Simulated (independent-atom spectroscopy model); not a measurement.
## X-ray reflectivity of BN / GaN

Model calculation of the specular X-ray reflectivity by Parratt recursion with Névot-Croce roughness and Henke factors; no beam divergence or background; θ is the grazing angle of incidence, not 2θ. Photon energy 10000 eV; layers from the top.

```
layer  density (g/cm³)  thickness (nm)  roughness of its top (nm)
   BN             1.87            12.2                       0.64
  GaN             6.15       substrate                       0.55
```

```
θ (°)  log₁₀ R
  0.1     0.00
 0.15     0.00
  0.2    -0.01
 0.25    -0.06
  0.3    -0.95
 0.35    -1.41
  0.4    -1.98
 0.45    -2.74
  0.5    -2.82
 0.55    -2.63
  0.6    -2.68
 0.65    -2.96
  0.7    -3.50
 0.75    -4.05
  0.8    -3.74
 0.85    -3.57
  0.9    -3.65
 0.95    -3.96
    1    -4.52
 1.05    -4.78
  1.1    -4.45
 1.15    -4.35
  1.2    -4.47
 1.25    -4.82
  1.3    -5.35
 1.35    -5.39
  1.4    -5.14
 1.45    -5.09
  1.5    -5.26
 1.55    -5.63
  1.6    -6.07
 1.65    -6.01
  1.7    -5.84
 1.75    -5.85
  1.8    -6.05
 1.85    -6.42
  1.9    -6.75
 1.95    -6.67
    2    -6.57
 2.05    -6.63
  2.1    -6.86
 2.15    -7.21
  2.2    -7.45
 2.25    -7.38
  2.3    -7.35
 2.35    -7.45
  2.4    -7.70
 2.45    -8.02
  2.5    -8.18
 2.55    -8.16
```

The reflectivity stays below one half from 0.3° on. Away from its ends the grid shows 8 minima deeper than 0.02 in log₁₀ R, and log₁₀ R is -8.2 at 2.55°.
